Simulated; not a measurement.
EuAl2:
```cif
data_Al4Eu2
_chemical_formula_sum 'Al4 Eu2'
_space_group_name_H-M_alt 'P 1'
_space_group_IT_number 1
_cell_length_a 5.68690
_cell_length_b 5.68690
_cell_length_c 5.68690
_cell_angle_alpha 60.000
_cell_angle_beta 60.000
_cell_angle_gamma 60.000
loop_
_space_group_symop_operation_xyz
  'x, y, z'
loop_
_atom_site_label
_atom_site_type_symbol
_atom_site_fract_x
_atom_site_fract_y
_atom_site_fract_z
_atom_site_occupancy
Al1 Al 0.12500 0.12500 0.12500 1
Al2 Al 0.62500 0.12500 0.12500 1
Al3 Al 0.12500 0.12500 0.62500 1
Al4 Al 0.12500 0.62500 0.12500 1
Eu1 Eu 0.50000 0.50000 0.50000 1
Eu2 Eu 0.75000 0.75000 0.75000 1
```
Starting moments (μB, in the order of the atoms Al Al Al Al Eu Eu): 0.0 0.0 0.0 0.0 7.1 7.1.

Relaxed with r²SCAN.

Task: Which orbitals make up the states near the Fermi level in DFT-r²SCAN with PAW potentials?

Result: Within 0.5 eV of the Fermi level: Eu 4f 80 %, Al 3p 9 %, Eu 5d 9 %. Projections are on Löwdin-orthogonalised atomic valence shells; empty p or d shells of many metals are not among them.

Task: Tabulate the density of states.

Result: States/eV per cell of 6 atoms, in 0.25 eV bins, energy from the Fermi level.

```csv
E (eV),total,Eu 4f,Al 3p,Eu 5d
-7.85,1.80,0.00,0.56,0.20
-7.60,1.75,0.00,0.61,0.26
-7.35,1.12,0.00,0.42,0.20
-7.10,0.40,0.00,0.16,0.08
-6.85,1.32,0.00,0.58,0.27
-6.60,2.19,0.01,1.02,0.38
-6.35,1.28,0.01,0.62,0.23
-6.10,0.85,0.00,0.42,0.15
-5.85,0.61,0.00,0.31,0.11
-5.60,0.45,0.00,0.24,0.08
-5.35,0.33,0.00,0.18,0.05
-5.10,0.23,0.00,0.13,0.04
-4.85,1.03,0.01,0.55,0.11
-4.60,1.37,0.01,0.70,0.17
-4.35,2.32,0.01,1.17,0.28
-4.10,2.16,0.01,1.03,0.33
-3.85,3.86,0.04,1.52,0.89
-3.60,3.80,0.03,1.33,0.95
-3.35,1.27,0.01,0.39,0.35
-3.10,0.77,0.01,0.31,0.19
-2.85,1.16,0.02,0.65,0.24
-2.60,1.93,0.03,1.18,0.38
-2.35,2.71,0.05,1.74,0.51
-2.10,2.94,0.07,1.91,0.60
-1.85,4.15,0.16,2.62,1.00
-1.60,3.63,0.21,2.11,1.03
-1.35,3.87,0.26,2.24,1.07
-1.10,3.29,0.39,1.67,0.95
-0.85,4.42,1.35,1.60,1.09
-0.60,15.18,12.93,1.08,0.86
-0.35,36.71,34.30,1.17,0.86
-0.10,8.49,4.68,1.81,1.49
0.15,3.60,0.63,1.26,1.39
0.40,2.70,0.27,0.95,1.20
0.65,2.31,0.10,0.90,1.03
0.90,2.39,0.07,0.96,1.13
1.15,1.78,0.06,0.34,1.14
1.40,2.65,0.09,0.55,1.51
1.65,3.46,0.12,0.87,1.81
1.90,3.16,0.10,0.87,1.45
2.15,3.40,0.12,0.90,1.61
2.40,4.70,0.14,1.09,2.54
2.65,4.39,0.13,0.94,2.34
2.90,3.17,0.13,0.70,1.58
3.15,4.60,0.17,0.99,2.03
3.40,4.25,0.15,0.89,1.65
3.65,4.63,0.24,0.99,1.79
3.90,4.47,0.34,0.96,1.71
4.15,4.41,0.39,0.77,1.81
4.40,4.51,0.53,0.76,1.84
4.65,4.67,0.65,0.80,1.96
```

Space group Fd-3m (cubic Laves (MgCu2 type)). The workflow started from an entry of the Crystallography Open Database (COD). Its standing as an ambient phase is unchecked. The r²SCAN relaxation kept the symmetry of its start; its stability against distortions is not shown here. Magnetic state: ferromagnetic, not the lowest state found: of 2 collinear starts compared on coarse meshes, the antiferromagnetic one (the two Eu moments opposed) came out slightly lower in energy. The 4f shell is in the valence, and the state reached may lie above the lowest one. Other orbital occupations within this spin state were not tried. No Hubbard U is applied. Spin–orbit coupling is left out wherever it is not named.

Potentials: the later of the program's two PAW sets.
